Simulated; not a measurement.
A 3-atom cell of TeSe2 (C2) from a materials database, relaxed with r2SCAN+rVV10 in a PAW code. It is monoclinic, C2 (No. 5); conventional cell a = 7.596 Å, b = 4.259 Å, c = 5.346 Å, β = 91.1°, 28.82 Å³ an atom. Te has 2 Se at 2.61 Å; Se has 1 Se at 2.43 Å and 1 Te at 2.61 Å.

The axes x, y and z are those of this cell:
```yaml
crystal:
  lattice:
    - [3.79782, -2.12972, 0.01194]
    - [3.79782, 2.12972, 0.01194]
    - [-0.12008, 0.00000, 5.34465]
  atoms:
    - { symbol: Te, position: [0.74507, 0.25493, 0.50000] }
    - { symbol: Se, position: [0.01169, 0.75676, 0.84012] }
    - { symbol: Se, position: [0.24324, 0.98831, 0.15988] }
```

Unstrained: PBE gives an indirect gap of 0.552 eV, from k = (0.229, -0.401, 0.465) to k = (0.336, -0.336, -1/2); the least direct gap is 0.624 eV at k = (-0.656, -0.344, 1/2). r2SCAN gives an indirect gap of 0.770 eV, from k = (0.229, -0.401, 0.465) to k = (0.336, -0.336, -1/2); the least direct gap is 0.845 eV at k = (-0.656, -0.344, 1/2). HSE06 gives an indirect gap of 1.167 eV, from k = (0.229, -0.401, 0.465) to k = (0.336, -0.336, -1/2); the least direct gap is 1.245 eV at k = (-0.656, -0.344, 1/2). Meshes: PBE 8×8×6, r2SCAN 8×8×6, HSE06 6×6×4. Strains are changes of length per length. After each strain the atoms were relaxed again with r2SCAN+rVV10 within the symmetry that the strain leaves, so tilts or polar shifts that break it weren't tested; points keep the names that they have in the unstrained zone. Spin-unpolarised throughout; all numbers are computed.

Question: Estimate what isotropic -0.8 % on every length does to the gap.

Answer: PBE: the gap goes from 0.552 to 0.565 eV (+0.013 eV); the edges go from (0.229, -0.401, 0.465) → (0.336, -0.336, -1/2) to (0.230, -0.404, 0.462) → (0.337, -0.337, -1/2). r2SCAN: the gap goes from 0.770 to 0.784 eV (+0.014 eV); the edges go from (0.229, -0.401, 0.465) → (0.336, -0.336, -1/2) to (0.230, -0.404, 0.462) → (0.337, -0.337, -1/2).

No spin-orbit coupling is included; it can move band edges with weight on the heavy atoms by tenths of an eV.

Where an edge lies off the special points, it is a point of the mesh or the k point where a search put PBE's edge or least direct gap, reused for the other functionals, whose own edges may lie a little apart.

Coordinates of k points refer to the reciprocal vectors of the primitive cell of the runs.

The meshes of the hybrids are coarse, so their gaps aren't converged to the digits shown.

Wall time of the runs with 3 atoms in the input: PBE single point (2 runs), 10 to 14 s each; r2SCAN single point (2 runs), 20 to 32 s each; HSE06 single point, 3.1 min. They ran on 4 threads of Arm Neoverse N1 or Arm Neoverse V1. Launch command of the longest: `dft run input.yaml --threads 4 --pin off --max-ram 4608MiB --backend cpu --events-out ev --progress --plain --runs-dir out`. The times give a sense of scale, and aren't a controlled comparison. The hosts were shared, so the times are rough. The program was a development build.
